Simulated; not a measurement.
Input file for the program:

Input:
```yaml
crystal:
  lattice:
    - [7.1895708131, 0.0, 0.0]
    - [0.0, 7.1895708131, 0.0]
    - [0.0, 0.0, 4.2127844454]
  atoms:
    - { symbol: Y, position: [0.6789114414, 0.1789114414, 0.5] }
    - { symbol: Y, position: [0.3210885586, 0.8210885586, 0.5] }
    - { symbol: Y, position: [0.8210885586, 0.6789114414, 0.5] }
    - { symbol: Y, position: [0.1789114414, 0.3210885586, 0.5] }
    - { symbol: Mg, position: [0.0, 0.0, 0.0] }
    - { symbol: Mg, position: [0.5, 0.5, 0.0] }
    - { symbol: Si, position: [0.1172266882, 0.6172266882, 0.0] }
    - { symbol: Si, position: [0.8827733118, 0.3827733118, 0.0] }
    - { symbol: Si, position: [0.3827733118, 0.1172266882, 0.0] }
    - { symbol: Si, position: [0.6172266882, 0.8827733118, 0.0] }
kpoints:
  mp_grid: { grid: [6, 6, 10] }
hamiltonian:
  xc: r2scan
  pseudopotentials: { kind: paw }
scf:
  occupations: { method: gaussian, width: 0.05 }
relax:
  f_tol: 0.01
  max_steps: 60
  cell: { stress_tol: 0.008 }
output: { eigenvalues: true }
```

Output (shortened):

```
Pseudopotential: Y, paw, valence charge 11
Pseudopotential: Mg, paw, valence charge 10
Pseudopotential: Si, paw, valence charge 4
Functional definition: r2SCAN
Crystal: 10 atoms, lattice volume = 217.759 Å³
Basis set: ecut = 500 eV, 5535 PW (Γ), exchange–correlation on 216×216×128 points (64 copies of the dense FFT grid, shifted against one another)
Bands: 50, of which v1, the nominal top of the filled ones, is band 40 counted from 1 (39 counted from 0)
Symmetry: 16 space group operations
Space group: P4/mbm (ITA 127), of the structure as read, at distance tolerance 6.0e-5 Å
k-points: 60 of 360
SCF iter   1: F=—  HF=-21855.742897 eV  |F-HF|=—  |Δ(HF+E_count)|=         —  Δρ=6.84e-3  dr2=1.32e-1  dr2_τ=3.68e-2  ethr=1.77e-3  ⟨swp⟩=7.6  Hψ=12695  notcnv=0  defer=20
preconditioner: auto → Kerker (q_TF=auto, 2.309 Å⁻¹)
SCF iter   2: F=—  HF=-21855.932353 eV  |F-HF|=—  |Δ(HF+E_count)|=   1.89e-1  Δρ=4.36e-3  dr2=6.69e-2  dr2_τ=5.44e-4  ethr=1.65e-4  ⟨swp⟩=2.2  Hψ=5660  notcnv=0  defer=199
SCF iter   3: F=—  HF=-21855.923943 eV  |F-HF|=—  |Δ(HF+E_count)|=   8.41e-3  Δρ=6.27e-4  dr2=1.06e-3  dr2_τ=3.80e-4  ethr=8.36e-5  ⟨swp⟩=3.4  Hψ=5138  notcnv=0  defer=199
SCF iter   4: F=—  HF=-21855.924769 eV  |F-HF|=—  |Δ(HF+E_count)|=   8.26e-4  Δρ=2.78e-4  dr2=3.04e-4  dr2_τ=5.44e-6  ethr=1.33e-6  ⟨swp⟩=2.5  Hψ=4908  notcnv=0  defer=199
SCF iter   5: F=—  HF=-21855.924860 eV  |F-HF|=—  |Δ(HF+E_count)|=   9.13e-5  Δρ=6.02e-5  dr2=1.54e-5  dr2_τ=2.26e-7  ethr=3.80e-7  ⟨swp⟩=2.0  Hψ=3766  notcnv=0  defer=199
SCF iter   6: F=—  HF=-21855.925115 eV  |F-HF|=—  |Δ(HF+E_count)|=   2.55e-4  Δρ=1.91e-5  dr2=1.37e-6  dr2_τ=1.94e-8  ethr=1.93e-8  ⟨swp⟩=2.0  Hψ=3874  notcnv=0  defer=199
SCF iter   7: F=—  HF=-21855.925115 eV  |F-HF|=—  |Δ(HF+E_count)|=   3.18e-7  Δρ=9.43e-6  dr2=2.15e-7  dr2_τ=7.46e-9  ethr=1.72e-9  ⟨swp⟩=2.0  Hψ=5224  notcnv=0  defer=199
SCF iter   8: F=-21855.925115 eV  HF=-21855.925115 eV  |F-HF|=5.89e-10  |Δ(HF+E_count)|=   1.03e-8  Δρ=1.33e-6  dr2=4.32e-9  dr2_τ=1.72e-10  ethr=1.25e-10  ⟨swp⟩=11.2  Hψ=12444  notcnv=0
SCF 1 converged in 8 iterations: F = -21855.925115 eV  dr2 = 4.32e-9
relax step   1: F+E_penalty+E_count = -21855.92511536 eV  Δ(F+E_penalty+E_count) = +0.000e0 eV  max|allowed force component| = 8.231e-3 eV/Å  Δτ_max = 0.0000 Å  P = -0.016 GPa  Ω = 217.759 Å³  (8 SCF iters, dr2 threshold 1.00e-7 eV, accepted)
Crystal: 10 atoms, lattice volume = 217.653 Å³
Basis set: ecut = 500 eV, 5519 PW (Γ), exchange–correlation on 216×216×128 points (64 copies of the dense FFT grid, shifted against one another)
iter 1 solved again at ethr=1.65e-8 eV; its pass at ethr=3.10e-3 eV (dr2=1.32e-5 eV) is discarded
SCF iter   1: F=—  HF=-21855.924583 eV  |F-HF|=—  |Δ(HF+E_count)|=         —  Δρ=9.33e-5  dr2=1.38e-5  dr2_τ=4.99e-4  ethr=1.65e-8  ⟨swp⟩=3.0  Hψ=15885  notcnv=0
preconditioner: auto → Kerker (q_TF=auto, 2.309 Å⁻¹)
SCF iter   2: F=—  HF=-21855.924952 eV  |F-HF|=—  |Δ(HF+E_count)|=   3.69e-4  Δρ=5.67e-5  dr2=5.27e-6  dr2_τ=2.13e-7  ethr=1.65e-8  ⟨swp⟩=2.0  Hψ=5295  notcnv=0
SCF iter   3: F=—  HF=-21855.925204 eV  |F-HF|=—  |Δ(HF+E_count)|=   2.52e-4  Δρ=1.46e-5  dr2=5.38e-7  dr2_τ=5.78e-8  ethr=6.59e-9  ⟨swp⟩=2.1  Hψ=3745  notcnv=0
SCF iter   4: F=—  HF=-21855.925204 eV  |F-HF|=—  |Δ(HF+E_count)|=   3.20e-7  Δρ=5.66e-6  dr2=6.49e-8  dr2_τ=6.53e-9  ethr=6.73e-10  ⟨swp⟩=2.1  Hψ=4103  notcnv=0
SCF iter   5: F=-21855.925205 eV  HF=-21855.925205 eV  |F-HF|=2.47e-10  |Δ(HF+E_count)|=   3.40e-8  Δρ=1.19e-6  dr2=4.54e-9  dr2_τ=1.76e-10  ethr=6.64e-12  ⟨swp⟩=3.7  Hψ=13150  notcnv=0
SCF 2 converged in 5 iterations: F = -21855.925205 eV  dr2 = 4.54e-9
relax step   2: F+E_penalty+E_count = -21855.92520450 eV  Δ(F+E_penalty+E_count) = -8.914e-5 eV  max|allowed force component| = 4.153e-3 eV/Å  Δτ_max = 0.0015 Å  P = +0.014 GPa  Ω = 217.653 Å³  energy of the carried Pulay correction = +1.209e-5 eV  (5 SCF …
Crystal: 10 atoms, lattice volume = 217.685 Å³
iter 1 solved again at ethr=7.90e-9 eV; its pass at ethr=3.10e-3 eV (dr2=6.32e-6 eV) is discarded
SCF iter   1: F=—  HF=-21855.925132 eV  |F-HF|=—  |Δ(HF+E_count)|=         —  Δρ=4.63e-5  dr2=6.03e-6  dr2_τ=1.43e-4  ethr=7.90e-9  ⟨swp⟩=2.7  Hψ=13568  notcnv=0
preconditioner: auto → Kerker (q_TF=auto, 2.309 Å⁻¹)
SCF iter   2: F=—  HF=-21855.925218 eV  |F-HF|=—  |Δ(HF+E_count)|=   8.61e-5  Δρ=2.61e-5  dr2=2.16e-6  dr2_τ=3.18e-8  ethr=7.54e-9  ⟨swp⟩=2.0  Hψ=5288  notcnv=0
SCF iter   3: F=—  HF=-21855.925218 eV  |F-HF|=—  |Δ(HF+E_count)|=   4.28e-7  Δρ=5.77e-6  dr2=8.15e-8  dr2_τ=2.06e-8  ethr=2.70e-9  ⟨swp⟩=2.0  Hψ=3901  notcnv=0
SCF iter   4: F=—  HF=-21855.925218 eV  |F-HF|=—  |Δ(HF+E_count)|=   5.34e-8  Δρ=3.03e-6  dr2=1.43e-8  dr2_τ=2.22e-9  ethr=1.02e-10  ⟨swp⟩=2.1  Hψ=4459  notcnv=0
SCF iter   5: F=-21855.925218 eV  HF=-21855.925218 eV  |F-HF|=2.40e-10  |Δ(HF+E_count)|=   1.02e-8  Δρ=5.87e-7  dr2=1.02e-9  dr2_τ=8.76e-11  ethr=2.36e-12  ⟨swp⟩=3.1  Hψ=12420  notcnv=0
SCF 3 converged in 5 iterations: F = -21855.925218 eV  dr2 = 1.02e-9
relax step   3: F+E_penalty+E_count = -21855.92521801 eV  Δ(F+E_penalty+E_count) = -1.351e-5 eV  max|allowed force component| = 1.031e-3 eV/Å  Δτ_max = 0.0009 Å  P = +0.002 GPa  Ω = 217.685 Å³  energy of the carried Pulay correction = +8.072e-6 eV  (5 SCF …
Crystal: 10 atoms, lattice volume = 217.685 Å³
iter 1 solved again at ethr=2.38e-7 eV; its pass at ethr=3.10e-3 eV (dr2=1.90e-4 eV) is discarded
SCF iter   1: F=—  HF=-21855.924949 eV  |F-HF|=—  |Δ(HF+E_count)|=         —  Δρ=2.27e-6  dr2=4.61e-9  dr2_τ=5.12e-9  ethr=2.38e-7  ⟨swp⟩=3.0  Hψ=20433  notcnv=0
preconditioner: auto → Kerker (q_TF=auto, 2.309 Å⁻¹)
SCF iter   2: F=—  HF=-21855.925205 eV  |F-HF|=—  |Δ(HF+E_count)|=   2.56e-4  Δρ=1.10e-6  dr2=1.41e-9  dr2_τ=1.45e-9  ethr=5.76e-12  ⟨swp⟩=3.3  Hψ=7246  notcnv=0
SCF iter   3: F=—  HF=-21855.925205 eV  |F-HF|=—  |Δ(HF+E_count)|=   1.31e-9  Δρ=7.20e-7  dr2=6.78e-10  dr2_τ=1.53e-10  ethr=1.76e-12  ⟨swp⟩=1.0  Hψ=3000  notcnv=0
SCF iter   4: F=—  HF=-21855.925205 eV  |F-HF|=—  |Δ(HF+E_count)|=  9.75e-10  Δρ=1.71e-7  dr2=5.95e-11  dr2_τ=1.90e-11  ethr=1.00e-12  ⟨swp⟩=2.0  Hψ=5154  notcnv=0
SCF iter   5: F=—  HF=-21855.925205 eV  |F-HF|=—  |Δ(HF+E_count)|=  2.55e-11  Δρ=9.04e-8  dr2=1.44e-11  dr2_τ=3.86e-12  ethr=1.00e-12  ⟨swp⟩=1.0  Hψ=3000  notcnv=0
SCF iter   6: F=—  HF=-21855.925205 eV  |F-HF|=—  |Δ(HF+E_count)|=  1.09e-11  Δρ=4.16e-8  dr2=2.90e-12  dr2_τ=9.83e-13  ethr=1.00e-12  ⟨swp⟩=1.0  Hψ=3000  notcnv=0
SCF iter   7: F=-21855.925205 eV  HF=-21855.925205 eV  |F-HF|=3.64e-12  |Δ(HF+E_count)|=  3.64e-12  Δρ=1.88e-8  dr2=5.79e-13  dr2_τ=1.95e-13  ethr=1.00e-12  ⟨swp⟩=5.9  Hψ=10636  notcnv=0
SCF 4 converged in 7 iterations: F = -21855.925205 eV  dr2 = 5.79e-13
relax step   4: F+E_penalty+E_count = -21855.92520521 eV  Δ(F+E_penalty+E_count) = +1.281e-5 eV  max|allowed force component| = 1.038e-3 eV/Å  Δτ_max = 0.0000 Å  P = +0.003 GPa  Ω = 217.685 Å³  stress off target by 4.99e-3 GPa  SCF on the basis re-selected at …
basis re-selected at this cell: Δ(F+E_penalty+E_count) = +1.281e-5 eV, ΔP = +0.000 GPa vs the last step
the relaxation is at rest under the 16 symmetry operations that the run kept from its start: a minimum is not shown …
SCF converged after 7 iterations
Stability not checked: this state was not tested for a lower state beside it, because too few of the mixer's solves of this state at the end of the SCF gave a …
Free energy (F): -21855.925205 eV
Harris-Foulkes:  -21855.925205 eV  (|F-HF|=3.64e-12)
Internal energy: -21855.920144 eV  (E = F + TS)
E sigma→0 (E₀):  -21855.922675 eV
Entropy (-TS):   -0.005061 eV (-0.506 meV/atom)
Fermi energy:    9.535498 eV
--- Per-component energies (eV) ---
  E_band       = -1105.402477
  E_kinetic    = 1534.732293
  E_local      = -5632.448000  (includes V_loc(G=0)·N_el)
  E_nonlocal   = 488.955929
  E_hartree    = 1953.388184
  E_xc         = -936.332665
  E_vxc        = -1170.600171  (∫ρ·V_xc dr)
  E_paw        = -14036.482293  (= ΣΔE_a)
  E_vpaw       = -293.694870  (= ΣTr[D̂ρ^β])
  E_aug_tail   = 0.000028  (compensation charges beyond the density's cutoff)
  E_vtau       = 60.875906  (kinetic-family band-sum trace: ∫τ·v_τ [+ j·A + Jᵃ·Aᵃ] dr)
  E_ewald      = -5226.759658
  E_core_change = -0.973962  (= ΣΔE_core)
  E_smearing   = -0.005061  (= −TS)
  E_closure    =  0.000000  (closes the sum)
  Σ components = -21855.925205   (vs F -21855.925205, Δ=0.00e0)
  [band-id]    e_kinetic+e_local+e_nonlocal+2·e_hartree+e_vxc+e_vpaw+e_augmentation_tail+e_vtau = -1105.402517   (vs E_band -1105.402477, Δ=-3.98e-5)
--- Forces (eV/Å), atoms counted from 1 ---
  atom   1  Y     -0.00103754    -0.00103754     0.00000000
  atom   2  Y      0.00103754     0.00103754     0.00000000
  atom   3  Y      0.00103754    -0.00103754     0.00000000
  atom   4  Y     -0.00103754     0.00103754     0.00000000
  atom   5  Mg     0.00000000     0.00000000     0.00000000
  atom   6  Mg     0.00000000     0.00000000     0.00000000
  atom   7  Si     0.00068040     0.00068040     0.00000000
  atom   8  Si    -0.00068040    -0.00068040     0.00000000
  atom   9  Si    -0.00068040     0.00068040     0.00000000
  atom  10  Si     0.00068040    -0.00068040     0.00000000
  max |Σ_I F_I| component: 6.94e-18 eV/Å
--- Stress (GPa, compression-positive) ---
        0.004992       0.000000       0.000000
        0.000000       0.004992       0.000000
        0.000000       0.000000      -0.002476
  P = ⅓ Tr σ = 0.0025 GPa (0.025 kbar)
--- Band table (eV; the first three rows and the last of 60) ---
  k-point 0: bands = ["-68.9686", "-68.9686", "-34.4245", "-34.4006", "-34.4006", "-34.3955", "-34.0705", "-34.0705", "-34.0697", "-34.0697", "-34.0627", "-34.0627", "-13.9756", "-13.8812", "-13.8596", "-13.8596", "-13.8189", "-13.7689", "-13.7689", …
  k-point 1: bands = ["-68.9686", "-68.9686", "-34.4242", "-34.4002", "-34.4002", "-34.3952", "-34.0705", "-34.0705", "-34.0698", "-34.0698", "-34.0628", "-34.0627", "-13.9731", "-13.8800", "-13.8583", "-13.8583", "-13.8296", "-13.7770", "-13.7770", …
  k-point 2: bands = ["-68.9686", "-68.9686", "-34.4236", "-34.3992", "-34.3992", "-34.3944", "-34.0705", "-34.0705", "-34.0700", "-34.0700", "-34.0629", "-34.0626", "-13.9664", "-13.8768", "-13.8573", "-13.8549", "-13.8549", "-13.7981", "-13.7981", …
  k-point 59: bands = ["-68.9686", "-68.9686", "-34.4066", "-34.4066", "-34.3972", "-34.3972", "-34.0705", "-34.0705", "-34.0705", "-34.0705", "-34.0628", "-34.0628", "-13.8854", "-13.8854", "-13.8541", "-13.8541", "-13.8379", "-13.8379", "-13.8204", …
--- Relaxed structure (3 steps of the walk, 3 accepted, 1 SCFs on fresh bases) ---
  F+E_penalty+E_count = -21855.92520521 eV   max|allowed force component| = 1.038e-3 eV/Å   (the final SCF, on the basis selected at the relaxed cell)
  cell:  # Å, volume = 217.6850 Å³
    - [7.185266199398218, 0.0, 0.0]
    - [0.0, 7.185266199398218, 0.0]
    - [0.0, 0.0, 4.216409734578279]
  atoms:
    - { symbol: Y, position: [0.6788466534741623, 0.17884665347416237, 0.5] }
    - { symbol: Y, position: [0.3211533465258376, 0.8211533465258375, 0.5] }
    - { symbol: Y, position: [0.8211533465258375, 0.6788466534741623, 0.5] }
    - { symbol: Y, position: [0.17884665347416237, 0.3211533465258376, 0.5] }
    - { symbol: Mg, position: [0.0, 0.0, 0.0] }
    - { symbol: Mg, position: [0.5, 0.5, 0.0] }
    - { symbol: Si, position: [0.11734616376467576, 0.6173461637646758, 0.0] }
    - { symbol: Si, position: [0.882653836235324, 0.3826538362353243, 0.0] }
    - { symbol: Si, position: [0.3826538362353243, 0.11734616376467576, 0.0] }
    - { symbol: Si, position: [0.6173461637646758, 0.882653836235324, 0.0] }
```

Cost: around 7 core-minutes (rough) on shared cores.

The first step of the workflow began from a Materials Project structure, measured or hypothetical; the Crystallography Open Database copy checked does not list it. Its standing as an ambient phase is unchecked. The cell was relaxed with r²SCAN under the symmetry of its start; its stability against distortions is not shown here. No spin polarisation was allowed. Spin–orbit coupling is left out wherever it is not named.

Potentials: the later of the program's two PAW sets.

The program is a plane-wave DFT code.
